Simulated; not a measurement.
In the unnamed program at the HSE06 level (PAW), Rb$_{2}$PtCl$_{6}$ in the cubic phase (Fm-3m; Rb on 8c, Pt on 4a, Cl on 24e) relaxes to a = 10.148 Å. Rb has 12 nearest neighbours from 3.59 Å (cuboctahedral); Pt has 6 nearest neighbours from 2.32 Å (octahedral).

The Kohn–Sham gap is 3.44 eV (direct). The valence maximum lies at X and the conduction minimum at X (3 equivalent valleys).

Bader charges are Rb +0.89, Pt +1.08, Cl -0.48 e.

The workflow started from a Materials Project entry (that database holds measured and hypothetical structures alike); the Crystallography Open Database files this formula in space group No. 225, but the cells were not matched. Whether it is the stable phase at ambient conditions was not checked. Symmetry was held in the HSE06 relaxation; its stability against distortions is not shown here. No spin polarisation was allowed. The hybrid was solved on a coarse mesh, the path and, where they were found, the r²SCAN edge points; its band edges are the extreme levels among these. Spin–orbit coupling is left out wherever it is not named.

Potentials: the later of the program's two PAW sets.
